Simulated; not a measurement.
Ba2TiS4: Ba-137 nuclear quadrupole resonance

Cell: a Materials Project structure (computed, not necessarily an observed phase), taken as it stands.

```cif
data_Ba2TiS4
_symmetry_space_group_name_H-M 'Pnma'
_symmetry_Int_Tables_number 62
_cell_length_a 9.1360
_cell_length_b 6.8977
_cell_length_c 12.5132
_cell_angle_alpha 90.000
_cell_angle_beta 90.000
_cell_angle_gamma 90.000
loop_
_atom_site_label
_atom_site_type_symbol
_atom_site_symmetry_multiplicity
_atom_site_Wyckoff_symbol
_atom_site_fract_x
_atom_site_fract_y
_atom_site_fract_z
Ba1 Ba 4 c 0.6322 0.2500 0.5787
Ba5 Ba 4 c 0.9768 0.2500 0.3257
Ti Ti 4 c 0.7273 0.2500 0.9262
S13 S 4 c 0.8080 0.2500 0.0967
S17 S 8 d 0.3310 0.5080 0.6498
S25 S 4 c 0.5182 0.7500 0.0910
```

One atom of each set is listed.

The numbers come from a DFT calculation (r2SCAN, plane waves and PAW, scalar-relativistic, 500 eV cutoff, Γ-centred 3×4×3 k-points, Fermi–Dirac smearing 0.02 eV).

Ba-137: I = 3/2, Q = 236.0 mb (year-2017 value). Static lattice, zero field.

Sites with a gradient: Ba1 (4 atoms; 8 S at 3.20–3.69 Å); Ba5 (4 atoms; 9 S at 3.18–3.62 Å).

**Question.** The simulated spectrum has lines at 18.5, 21.6 MHz. Sort them into the sets that belong together, and say which site each set most likely comes from.

**Answer.** For I = 3/2 there is one line, ν = (|C_Q|/2)(1 + η²/3)^½. Ba1: 18.5 MHz (|C_Q| = 33.1 MHz, η = 0.86). Ba5: 21.6 MHz (|C_Q| = 39.0 MHz, η = 0.82).

The sites follow from the calculation. Like point charges on the first shell alone (each adding as 1/d³) would put Ba1 above Ba5: the covalent part of each bond and the atoms beyond the first shell count as well.

Without spin–orbit coupling (the program notes it for Ba) the gradients can shift by some per cent, and by up to a factor of two, as the program warns.

The run took 5.1 min of wall time (5.1 min of CPU time) and 2.5 GiB at its peak, on 1 thread of Arm Neoverse V2 (aarch64; 8 cores open to the job, memory cap 3.0 GiB, no GPU), a shared host with a load of 0.8 a core.
